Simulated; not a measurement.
A starting guess for C:

```xyz
4
Lattice="-2.1659 2.1659 1.2435 2.1659 -2.1659 1.2435 2.1659 2.1659 -1.2435" Properties=species:S:1:pos:R:3 pbc="T T T"
C      0.7761     0.7761     0.0000
C     -1.3898     1.3898     1.2435
C      1.3898    -1.3898     1.2435
C      1.3898     1.3898     1.2435
```

Question: What pressure and largest force component does LDA in a plane-wave PAW code find here?

Answer: -0.8 GPa and 0.42 eV/Å.

Question: Cell and atoms are relaxed under the start's symmetry. What changes?

Answer: The volume shrinks by 0.3 % and the energy changes by -2 meV/atom; space group I4/mmm. Structure at the end of this first relaxation, on an 11×11×11 k-mesh:
```xyz
4
Lattice="-2.1643 2.1643 1.2418 2.1643 -2.1643 1.2418 2.1643 2.1643 -1.2418" Properties=species:S:1:pos:R:3 pbc="T T T"
C      0.7807     0.7807     0.0000
C     -1.3836     1.3836     1.2418
C      1.3836    -1.3836     1.2418
C      1.3836     1.3836     1.2418
```

The start of the workflow was typed in or built on a structure type; the Crystallography Open Database copy checked does not list it. It is not the phase usual at ambient conditions (space group No. 194, 227). The LDA relaxation kept the symmetry of its start; its stability against distortions is not shown here.

Potentials: the later of the program's two PAW sets.
